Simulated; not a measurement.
**Computed scan of one atom of the cell: MgSe (rock salt)**

Starting cell, MgSe (rock salt):

```yaml
crystal:
  lattice:
    - [0.00000, 2.73608, 2.73608]
    - [2.73608, 0.00000, 2.73608]
    - [2.73608, 2.73608, 0.00000]
  atoms:
    - { symbol: Se, position: [0.00000, 0.00000, 0.00000] }
    - { symbol: Mg, position: [0.50000, 0.50000, 0.50000] }
```

In each cell atom 2 (Mg, nearest neighbour Se at 2.736 Å; its periodic images, 3.9 Å or more away, move with it) moves by s·(0.000, -1.000, 0.000) (towards the nearest neighbour), the rest being held.

Computed with r2SCAN (plane waves to 500 eV, PAW, scalar-relativistic). k mesh 8×8×8 (Γ-centred), Fermi-Dirac smearing 0.05 eV. The energy includes the smearing's −TS. Compression counts positive. Left out: 2 of 11 points, with atoms too close for the PAW data. F∥ is the force on the atom along that direction. MgSe was relaxed with its symmetry unable to fall. ΔE is measured from the undisplaced structure.

```json
[
 {"s (Å)": "-0.656", "ΔE (eV/cell)": "1.208", "P (GPa)": "15.0", "F∥ (eV/Å)": "6.098"},
 {"s (Å)": "-0.492", "ΔE (eV/cell)": "0.493", "P (GPa)": "7.4", "F∥ (eV/Å)": "2.936"},
 {"s (Å)": "-0.328", "ΔE (eV/cell)": "0.164", "P (GPa)": "3.0", "F∥ (eV/Å)": "1.261"},
 {"s (Å)": "-0.164", "ΔE (eV/cell)": "0.033", "P (GPa)": "0.7", "F∥ (eV/Å)": "0.436"},
 {"s (Å)": "0.000", "ΔE (eV/cell)": "0.000", "P (GPa)": "0.0", "F∥ (eV/Å)": "0.000"},
 {"s (Å)": "0.164", "ΔE (eV/cell)": "0.033", "P (GPa)": "0.7", "F∥ (eV/Å)": "-0.436"},
 {"s (Å)": "0.328", "ΔE (eV/cell)": "0.164", "P (GPa)": "3.0", "F∥ (eV/Å)": "-1.261"},
 {"s (Å)": "0.492", "ΔE (eV/cell)": "0.493", "P (GPa)": "7.4", "F∥ (eV/Å)": "-2.936"},
 {"s (Å)": "0.656", "ΔE (eV/cell)": "1.208", "P (GPa)": "15.0", "F∥ (eV/Å)": "-6.098"}
]
```

Read from the data:

Energy at s = 0.656 Å: 1208 meV/cell
Force along the line at s = -0.656 Å: 6.10 eV/Å
Symmetry of the curve: even: the same for both signs
Shape of the curve: a single well with its minimum at or next to zero displacement

The 11 points together took around 50 core-seconds (rough).

(For displaced atoms, the force is minus the slope of the energy, and its curvature is a force constant, which sets phonon frequencies.)
